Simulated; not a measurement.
**Al3Cu and its competing phases**

The calculation used DFT PBE, scalar-relativistic, plane waves, PAW. All cells share a 420 eV cutoff and Γ-centred k meshes spaced at most about 0.3 Å⁻¹ (about 0.25 or finer for metals, 2π included). No spin polarisation.

Formation energies are uncorrected and refer to the elements' standard structures at the same level.

These are static total energies at zero pressure.

The competitors are the elements and 6 reference phases of this chemical system (from databases or known types: Al2Cu, Al3Cu, Al3Cu2, Al4Cu9, AlCu, AlCu3), relaxed at the same level; other known phases may be missing.

The candidate was reached from: random cell.

```cif
data_structure
_symmetry_space_group_name_H-M 'I4/mmm'
_symmetry_Int_Tables_number 139
_cell_length_a 3.3876
_cell_length_b 3.3876
_cell_length_c 12.4732
_cell_angle_alpha 90.000
_cell_angle_beta 90.000
_cell_angle_gamma 90.000
_cell_volume 143.14
loop_
_atom_site_label
_atom_site_type_symbol
_atom_site_symmetry_multiplicity
_atom_site_Wyckoff_symbol
_atom_site_fract_x
_atom_site_fract_y
_atom_site_fract_z
_atom_site_occupancy
Al1 Al 4 e 0.00000 0.00000 0.19263 1
Al2 Al 2 b 0.50000 0.50000 0.00000 1
Cu1 Cu 2 a 0.00000 0.00000 0.00000 1
```

Q: Into what would it decompose?

A: Its formation energy is 0.166 eV/atom. The lowest competing mixture at this composition is this:

```tsv
phase	space group	source	share of atoms	ΔE_f (eV/atom)
Al	-	element	0.2500	0.000
Al2Cu	Fm-3m (No. 225)	Materials Project	0.7500	-0.185
```

The mixture lies at -0.139 eV/atom, and the candidate lies 0.31 eV/atom above it (0.30 eV/atom from unrounded values). The candidate matches no cell in the subsets of the Crystallography Open Database and the Materials Project at hand. The margin is far too high for a likely synthesis.
